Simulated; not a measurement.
B6As in space group R-3m (No. 166; B on 18h, B on 18h, As on 6c) at seven volumes, DFT-r²SCAN with PAW potentials, shape and atoms relaxed at each. One row is withheld.

| V (Å³/atom) | P (GPa) | gap on the k-mesh (eV) |
|---|---|---|
| 8.394 | 21.30 | 2.94 |
| 8.671 | ? | ? |
| 8.948 | 6.13 | 2.92 |
| 9.224 | 0.00 | 2.88 |
| 9.501 | -5.33 | 2.76 |
| 9.778 | -9.94 | 2.57 |
| 10.054 | -13.94 | 2.38 |

Fit the shown pressures and predict the withheld one.

P = (3/2)B₀(x^(7/2) − x^(5/2))[1 + (3/4)(B′ − 4)(x − 1)] with x = (V₀/V)^(2/3). Least squares on the six rows gives V₀ = 9.224 Å³/atom, B₀ = 190 GPa, B′ = 3.69. At V = 8.671, x = 1.0421 and P = 13.16 GPa. The run itself gave 13.18 GPa.

Do the same for the gap.

A parabola in y = ln(V/V₀) gives E_g = 2.87 + (-3.3)y + (-27)y² eV; at y = -0.0618 that is 2.97 eV. The run gave 2.95 eV.

The workflow started from a Materials Project entry (that database holds measured and hypothetical structures alike); the Crystallography Open Database copy checked does not list it. Its standing as an ambient phase is unchecked. Symmetry was held in the r²SCAN relaxation; of distortions, only those at the zone centre were tested. Spin–orbit coupling is left out wherever it is not named.

Potentials: the later of the program's two PAW sets.
